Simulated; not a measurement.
Input:

BaClF (space group P4/nmm)

```xyz
6
Lattice="4.2836 0.0000 0.0000 0.0000 4.2836 0.0000 0.0000 0.0000 7.0381" Properties=species:S:1:pos:R:3 pbc="T T T"
Ba     0.0000     2.1418     5.5898
Ba     2.1418     0.0000     1.4483
Cl     2.1418     0.0000     4.5680
Cl     0.0000     2.1418     2.4701
F      0.0000     0.0000     0.0000
F      2.1418     2.1418     0.0000
```

The atoms are displaced by Q × the pattern below (from a DFPT mode at Γ, largest move 1; Q in Å), at fixed cell. It is one choice among 2 degenerate patterns.

```json
[
 {"atom": "Ba1", "x": "0.000", "y": "0.127", "z": "0.000"},
 {"atom": "Ba2", "x": "0.000", "y": "0.127", "z": "0.000"},
 {"atom": "Cl3", "x": "0.000", "y": "0.046", "z": "0.000"},
 {"atom": "Cl4", "x": "0.000", "y": "0.046", "z": "0.000"},
 {"atom": "F5", "x": "0.000", "y": "-1.000", "z": "0.000"},
 {"atom": "F6", "x": "0.000", "y": "-1.000", "z": "0.000"}
]
```

Calculation: LDA (plane waves to 420 eV, PAW, scalar-relativistic). k mesh 8×8×5 (Γ-centred), Fermi-Dirac smearing 0.05 eV. The energy includes the smearing's −TS. BaClF was relaxed with its symmetry unable to fall. The zero of ΔE is the undisplaced structure.

The scan covers Q from -0.100 to 0.100 Å in 13 points.

Q: Is this a single well or a double well?

A: A single well with its minimum at or next to zero displacement.

Q: Is the energy the same for equal positive and negative displacements?

A: Even: the same for both signs.

Q: Which space group does the distorted structure have?

A: Pmn2_1 (No. 31), lowered from P4/nmm.

Q: What is the energy change at Q = 0.100 Å?

A: 38.9 meV/cell.

Q: What harmonic wavenumber does the curvature at Q = 0 give?

A: 222 cm⁻¹.

(For displaced atoms, the force is minus the slope of the energy, and its curvature is a force constant, which sets phonon frequencies.)
